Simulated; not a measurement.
**antiNiAs-structured AcP**

Method: PBEsol, scalar-relativistic; no spin polarisation; PAW, 600 eV, Γ-centred 8×8×4 mesh, 0.05 eV Gaussian smearing. The datasets are the program's generated set soft_2.

```
Ac P
1.0
     4.27533    0.00000    0.00000
    -2.13767    3.70255    0.00000
     0.00000    0.00000    7.46529
Ac P
2 2
Direct
  0.33333 0.66667 0.25000
  0.66667 0.33333 0.75000
  0.00000 0.00000 0.00000
  0.00000 0.00000 0.50000
```

This is a trial structure made by placing the elements on a prototype's sites, so it needn't be the stable form.

**Question.** Which orbitals carry the states at the Fermi level, and how many states are there?

**Answer.** Within 0.1 eV of it: P 3p 48 %, Ac 6d 36 %, Ac 5f 12 % (shares among the projected shells). The density of states at the Fermi level is about 0.31 states/eV per cell, averaged over 0.3 eV.

Density of states (tetrahedra, averaged over 0.3 eV; states/eV per cell of 4 atoms; energy in eV from the Fermi level):

| E (eV) | DOS |
| --- | --- |
| -4.00 | 0.0 |
| -3.70 | 0.2 |
| -3.40 | 1.0 |
| -3.10 | 2.2 |
| -2.80 | 2.8 |
| -2.50 | 3.0 |
| -2.20 | 3.3 |
| -1.90 | 6.2 |
| -1.60 | 5.7 |
| -1.30 | 4.9 |
| -1.00 | 5.5 |
| -0.70 | 3.6 |
| -0.40 | 1.3 |
| -0.10 | 0.5 |
| 0.20 | 0.7 |
| 0.50 | 1.7 |
| 0.80 | 1.8 |
| 1.10 | 1.7 |
| 1.40 | 1.8 |
| 1.70 | 2.0 |
| 2.00 | 2.5 |
| 2.30 | 2.0 |
| 2.60 | 2.5 |
| 2.90 | 3.8 |
| 3.20 | 4.5 |
| 3.50 | 4.9 |
| 3.80 | 4.3 |
| 4.10 | 5.4 |
| 4.40 | 7.3 |
| 4.70 | 5.8 |
| 5.00 | 6.9 |

Formal charges Ac³⁺, P³⁻ balance and leave closed shells on every ion, yet the run finds no gap: the anions' valence bands overlap the cations' empty bands by 0.3 eV on the mesh. Semilocal functionals make gaps too small, by up to about 1 eV in such compounds, so the real crystal may have a narrow gap or be a semimetal.

No spin–orbit coupling, a notable omission for heavy elements.

Cost: a run of the PBEsol single point behind this (4 atoms in its input) took 36 s (wall time) on 4 threads (processor not recorded). The program was a development build.
